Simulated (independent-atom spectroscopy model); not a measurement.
X-ray reflectivity of NbN / Al₂O₃

Calculated: specular X-ray reflectivity by Parratt recursion with Névot-Croce roughness and Henke factors; no beam divergence or background; θ is the grazing angle of incidence, not 2θ. Photon energy 8047.8 eV; layers from the top.

| layer | density (g/cm³) | thickness (nm) | roughness of its top (nm) |
| --- | --- | --- | --- |
| NbN | 7.41 | 38.6 | 0.88 |
| Al₂O₃ | 3.95 | substrate | 0.75 |

```
θ (°)  log₁₀ R
 0.08    -0.01
 0.11    -0.01
 0.14    -0.02
 0.17    -0.02
  0.2    -0.03
 0.23    -0.04
 0.26    -0.05
 0.29    -0.06
 0.32    -0.08
 0.35    -0.12
 0.38    -0.39
 0.41    -0.67
 0.44    -1.32
 0.47    -1.11
  0.5    -1.70
 0.53    -1.59
 0.56    -1.65
 0.59    -2.31
 0.62    -1.96
 0.65    -2.04
 0.68    -2.71
 0.71    -2.39
 0.74    -2.33
 0.77    -2.92
  0.8    -2.90
 0.83    -2.63
 0.86    -2.98
 0.89    -3.52
 0.92    -3.01
 0.95    -3.07
 0.98    -3.76
 1.01    -3.56
 1.04    -3.29
 1.07    -3.64
  1.1    -4.30
 1.13    -3.69
 1.16    -3.69
 1.19    -4.33
 1.22    -4.37
 1.25    -3.94
```

The reflectivity stays below one half from 0.38° on. Away from its ends the grid shows 9 minima deeper than 0.02 in log₁₀ R, and log₁₀ R is -3.9 at 1.25°. Above the critical angle this step would barely resolve the fastest fringes.
